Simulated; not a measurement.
**PbAt₂ (space group R-3m, from a cell of PbI2)**

Level of theory: DFT, PBEsol, scalar-relativistic, no spin polarisation; plane waves to 600 eV with PAW datasets, 6×6×6 k-mesh, Gaussian smearing of 0.05 eV. The datasets are the program's generated set soft_2.

```yaml
crystal:
  lattice:
    - [2.28968, 1.32195, 7.25807]
    - [-2.28968, 1.32195, 7.25807]
    - [0.00000, -2.64389, 7.25807]
  atoms:
    - { symbol: Pb, position: [0.00000, 0.00000, 0.00000] }
    - { symbol: At, position: [0.24322, 0.24322, 0.24322] }
    - { symbol: At, position: [0.75678, 0.75678, 0.75678] }
```

This is a trial structure made by placing the elements on a prototype's sites, so it needn't be the stable form.

The cell is relaxed to zero pressure at this level.

The cell has space group R-3m (read at 0.01 Å). In it the stress is 0.02, 0.02, -0.02, 0.00, 0.00, 0.00 GPa and the largest force component 0.004 eV/Å. Each change below starts from this cell, without further relaxation. Stress is in GPa, positive in compression, in the order xx, yy, zz, yz, xz, xy; energies are counted from the cell above.

**Question.** One atom was moved along a Cartesian axis, and these forces appeared. Which atom, and about how far?
| atom | Fx (eV/Å) | Fy | Fz |
| --- | --- | --- | --- |
| Pb1 | 0.000 | 0.059 | 0.012 |
| At2 | 0.000 | -0.124 | -0.008 |
| At3 | 0.000 | 0.065 | -0.003 |

**Answer.** Atom 2 (At) is moved by 0.08 Å along y; the energy changes by 5.1 meV per cell.

**Question.** What stress follows from an engineering strain of 2 % in xy, atoms carried along?

**Answer.** 0.03, 0.03, -0.01, 0.01, -0.24, -0.29 GPa; the energy changes by 2.4 meV per cell.
| atom | Fx (eV/Å) | Fy | Fz |
| --- | --- | --- | --- |
| Pb1 | 0.000 | 0.000 | 0.000 |
| At2 | 0.055 | -0.001 | 0.002 |
| At3 | -0.055 | 0.001 | -0.002 |
The change of the stress over the strain gives a clamped-atom stiffness of about 14.3 GPa for this component.
In a harmonic crystal the energy would rise by V(½Cε² − σ₀ε), with σ₀ the stress of the unstrained cell, = 2.4 meV, which matches.

 Scalar-relativistic only: spin–orbit splittings of the heavy atoms' levels are missing. The cutoff lies a little under the one recommended for one of the datasets.

Timing: 3 timed runs behind this (PBEsol single point; inputs of 3 atoms) needed 17 to 33 s of wall time each, on 4 threads (processor not recorded). The program was a development build.
